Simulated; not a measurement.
## Does relaxation matter for the field gradients of CdS with a Cd vacancy?

Start: a supercell of CdS (zinc blende type, F-43m) built from a COD entry, with all atoms left at the host's positions.

```
Cd S
1.0
     0.00000    8.74950    8.74950
     8.74950    0.00000    8.74950
     8.74950    8.74950    0.00000
Cd S
26 27
Cartesian
  2.9165 2.9165 0.0000
  5.8330 5.8330 0.0000
  2.9165 0.0000 2.9165
  5.8330 2.9165 2.9165
  8.7495 5.8330 2.9165
  5.8330 0.0000 5.8330
  8.7495 2.9165 5.8330
  11.6660 5.8330 5.8330
  0.0000 2.9165 2.9165
  2.9165 5.8330 2.9165
  5.8330 8.7495 2.9165
  2.9165 2.9165 5.8330
  5.8330 5.8330 5.8330
  8.7495 8.7495 5.8330
  5.8330 2.9165 8.7495
  8.7495 5.8330 8.7495
  11.6660 8.7495 8.7495
  0.0000 5.8330 5.8330
  2.9165 8.7495 5.8330
  5.8330 11.6660 5.8330
  2.9165 5.8330 8.7495
  5.8330 8.7495 8.7495
  8.7495 11.6660 8.7495
  5.8330 5.8330 11.6660
  8.7495 8.7495 11.6660
  11.6660 11.6660 11.6660
  1.4582 1.4582 1.4582
  4.3747 4.3747 1.4582
  7.2912 7.2912 1.4582
  4.3747 1.4582 4.3747
  7.2913 4.3747 4.3747
  10.2078 7.2912 4.3747
  7.2912 1.4582 7.2912
  10.2078 4.3747 7.2912
  13.1242 7.2912 7.2912
  1.4582 4.3747 4.3747
  4.3747 7.2913 4.3747
  7.2912 10.2078 4.3747
  4.3747 4.3747 7.2913
  7.2913 7.2913 7.2913
  10.2078 10.2078 7.2913
  7.2912 4.3747 10.2078
  10.2078 7.2913 10.2078
  13.1242 10.2078 10.2078
  1.4582 7.2912 7.2912
  4.3747 10.2078 7.2912
  7.2912 13.1242 7.2912
  4.3747 7.2912 10.2078
  7.2913 10.2078 10.2078
  10.2078 13.1242 10.2078
  7.2912 7.2912 13.1242
  10.2078 10.2078 13.1242
  13.1242 13.1242 13.1242
```

Atom numbers follow the list; atoms alike are taken as one site, whose name carries the number of the first.

Level of theory: DFT, PBE, plane waves and PAW, scalar-relativistic, 420 eV cutoff, Γ-centred 2×2×2 k-points, Fermi–Dirac smearing 0.01 eV, cell charge -2.

The largest force at the start is 0.71 eV/Å. Relaxing the ions at fixed cell moves them by 0.235 Å at most (atom 29, S) and 0.095 Å rms.

```
site  atom  moved (Å)  first shell before    first shell after  V_zz before (10²¹ V/m²)  η before
 Cd1     1      0.140       4 S at 2.53 Å   4 S at 2.47–2.57 Å                    -3.21      0.43
 Cd4     4      0.030       4 S at 2.53 Å   4 S at 2.53–2.55 Å                     0.83      0.00
 Cd8     8      0.010       4 S at 2.53 Å   4 S at 2.52–2.54 Å                     0.66      0.00
Cd14    14      0.027       4 S at 2.53 Å   4 S at 2.53–2.54 Å                    -0.55      0.71
 S27    27      0.235      3 Cd at 2.53 Å       3 Cd at 2.47 Å                    -9.14      0.00
 S28    28      0.030      4 Cd at 2.53 Å  4 Cd at 2.53–2.56 Å                    -1.92      0.28
 S32    32      0.018      4 Cd at 2.53 Å  4 Cd at 2.52–2.57 Å                     1.01      0.10
 S40    40      0.003      4 Cd at 2.53 Å  4 Cd at 2.54–2.55 Å                   -0.082      0.00
```

Task: How do the gradients change?

Result: 

```json
{"site": "Cd1", "atom": "1", "V_zz after": "-6.44", "η after": "0.04", "change of V_zz": "-3.23"}
{"site": "Cd4", "atom": "4", "V_zz after": "1.35", "η after": "0.00", "change of V_zz": "+0.52"}
{"site": "Cd8", "atom": "8", "V_zz after": "0.80", "η after": "0.00", "change of V_zz": "+0.14"}
{"site": "Cd14", "atom": "14", "V_zz after": "-1.20", "η after": "0.90", "change of V_zz": "-0.65"}
{"site": "S27", "atom": "27", "V_zz after": "-5.26", "η after": "0.00", "change of V_zz": "+3.88"}
{"site": "S28", "atom": "28", "V_zz after": "-0.46", "η after": "0.82", "change of V_zz": "–"}
{"site": "S32", "atom": "32", "V_zz after": "-0.94", "η after": "0.70", "change of V_zz": "–"}
{"site": "S40", "atom": "40", "V_zz after": "-0.14", "η after": "0.00", "change of V_zz": "-0.06"}
```

The largest change of V_zz along a kept axis is on S27, from -9.14 to -5.26. In per cent, |V_zz| changes by +21 to +118 on Cd, -42 on S (all sites that start above 0.5, bar those whose gradient vanishes or changes sign or whose main axis turns by over 40°). Where |V_zz| stays above 0.1 and the axes keep their order, η moves most on Cd1, from 0.43 to 0.04. On S28, S32 the largest principal value lies along another axis in the second run, so the two V_zz can't be compared directly. Sites without a gradient aren't listed.

The defect repeats with the cell of 53 atoms, so it feels its images: sites between two images don't show the values beside a lone defect, and zeros or small values of η there can come from the images' arrangement. A uniform background compensates the cell's charge. Without spin–orbit coupling (the program notes it for Cd) the gradients can shift by some per cent, and by up to a factor of two, as the program warns.
Before: With a gap of 0.7 eV on this mesh, small gradients can still move by 0.1 × 10²¹ V/m² or more as the k-mesh gets denser. The neighbours have not yet relaxed around the defect (largest force 0.71 eV/Å), so a real crystal will differ.

Timing: of two timed runs behind this (inputs of 53 atoms), the shorter needed 38 s of wall time and the longer 83 s, on 4 threads of Intel Xeon Platinum 8488C (Sapphire Rapids). Launch command: `dft run input.yaml --threads 4 --pin off --max-ram 8192MiB --backend cpu --events-out ev --progress --plain --runs-dir out`. The machines were shared, and the program was a development build.
